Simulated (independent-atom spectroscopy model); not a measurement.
# Ion backscattering of Sn₄As₃

Material: Sn₄As₃, density 6.703 g/cm³ (from a cell in the Crystallography Open Database). Simulated ion backscattering from a thin film (Rutherford cross sections with L'Ecuyer screening, mean atomic weights, no energy loss or resonances); ideal resolution, and atoms about as light as the ion give no peak.

Conditions: 3 MeV ⁷Li ions, scattering angle 170°.

```tsv
energy (keV)	assignment	relative intensity	kinematic factor	cross section (b/sr)
2066	As	32.5	0.6888	1.40
2372	Sn	100.0	0.7907	3.24
```

Problem. How do the shares of the listed intensity compare with the atomic fractions?

Solution. Sn: 75.5 % of the intensity, 57.1 % of the atoms; As: 24.5 % of the intensity, 42.9 % of the atoms. The Rutherford cross section grows roughly as Z².
